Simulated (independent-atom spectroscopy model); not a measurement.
# Angle-resolved photoemission from 2.3 nm Pd on SiC

Simulated: angle-resolved photoelectron peak ratio of a uniform film on a substrate, with effective attenuation lengths from TPP-2M inelastic mean free paths (nominal band gaps) corrected for elastic scattering by the single-scattering albedo, Dirac-Hartree-Slater cross sections, magic-angle geometry in the dipole approximation. Angles are from the surface normal. Film Pd (11.7 g/cm³) on SiC (3.21 g/cm³), photon energy 9251.7 eV, peaks Pd 2p3/2 (film) and Si 1s (substrate).

Attenuation lengths: 5.22 nm for the film peak in the film, 6.24 nm for the substrate peak in the film and 11.2 nm in the substrate.

The ratio is R = R∞·[1 − exp(−d/(L_f cos θ))]/exp(−d/(L_s cos θ)), with L_f and L_s the first two lengths and R∞ = 2.939 the ratio of the bulk signals, which holds the third.

```csv
emission angle (°),film/substrate ratio
0,1.51
10,1.54
20,1.63
30,1.79
40,2.08
45,2.30
50,2.59
55,3.00
```
